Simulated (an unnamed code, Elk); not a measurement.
**Core holes on Lu in elemental Lu**

```
Lu
1.0
     3.46454    0.00000    0.00000
    -1.73227    3.00038    0.00000
     0.00000    0.00000    5.61255
Lu
2
Direct
  0.33333 0.66667 0.25000
  0.66667 0.33333 0.75000
```

The cell is held at a set volume and isn't relaxed, so it needn't be at zero pressure.

Level of theory: DFT with PBEsol, scalar-relativistic, in Elk 11.2.3 (with local patches); a Γ-centred 9×9×5 k mesh, Fermi–Dirac smearing of 0.082 eV, R·Kmax = 7, lmax = 8, sphere radii Lu 3.08 bohr, no spin polarisation. all-electron APW+lo with Dirac cores.

Spin–orbit coupling is left out of the bands (the Dirac cores keep it), which matters for the heavy atoms. Elk's basis wasn't converged run by run.

Part or all of an electron is taken from a core state of atom 1 (Lu) and put into the lowest empty bands, so the cell stays neutral. The hole repeats at 3.5 Å and is shared by both spins, which makes its energy higher than that of a spin-polarised hole, most of all for deep s shells.

```json
{"hole": "0.50 in 4d5/2", "ground-state level below the Fermi level (eV)": "182.73", "ΔE per electron (eV)": "185.01", "level below the new Fermi level (eV)": "187.42", "valence charge drawn into the sphere (e)": "?"}
{"hole": "1.00 in 4d5/2", "ground-state level below the Fermi level (eV)": "182.73", "ΔE per electron (eV)": "187.42", "level below the new Fermi level (eV)": "192.33", "valence charge drawn into the sphere (e)": "0.903"}
```

What belongs in the row "0.50 in 4d5/2", column "valence charge drawn into the sphere (e)"?

0.433.

Which two entries should agree by Slater's transition-state argument, and do they?

The level at half a hole and the energy of the whole hole: 187.42 against 187.42 eV, a difference of 0.00 eV. The whole hole costs 4.7 eV more than the depth of the ground-state level.

What does the unnamed code give on PAW files with a hole dataset, in the same cell and mesh (cutoff 420 eV, files made under PBE, valence without spin)?

4d 191.01 eV. For p, d and f shells these are weighted means of the spin–orbit lines, which lie above the line of higher j. The two programs treat the hole's spin and the core's relativity in different ways, so their absolute values needn't agree.

Replace the atom by Hf (the equivalent core). How alike is the screening?

The sphere gains 0.908 e over the ground state, against 0.903 e of valence charge with the whole hole.

The f density of states in the atom's sphere (states/eV, from each run's Fermi level), which dipole absorption from the hole's shell reaches:

```
E (eV)  ground state  whole hole    Z+1
  -1.0         0.006       0.005  0.005
  -0.5         0.010       0.012  0.012
   0.0         0.021       0.015  0.015
   0.5         0.017       0.020  0.020
   1.0         0.027       0.030  0.031
   1.5         0.038       0.024  0.024
   2.0         0.025       0.019  0.019
   2.5         0.024       0.011  0.011
   3.0         0.017       0.017  0.017
   3.5         0.018       0.024  0.025
   4.0         0.025       0.027  0.028
   4.5         0.030       0.036  0.036
   5.0         0.040       0.031  0.032
   5.5         0.046       0.034  0.033
   6.0         0.040       0.022  0.020
   6.5         0.029       0.022  0.022
   7.0         0.030       0.021  0.022
   7.5         0.017       0.034  0.033
   8.0         0.038       0.031  0.029
   8.5         0.042       0.034  0.033
   9.0         0.035       0.031  0.030
   9.5         0.030       0.039  0.040
```

Wall-clock times with 2 atoms in the input: unnamed code, 7.8 s, on one thread of Intel Xeon 6975P-C (Granite Rapids). Each time covers all that its run computed. The hosts were shared, so the times are rough. The unnamed code was a development build.
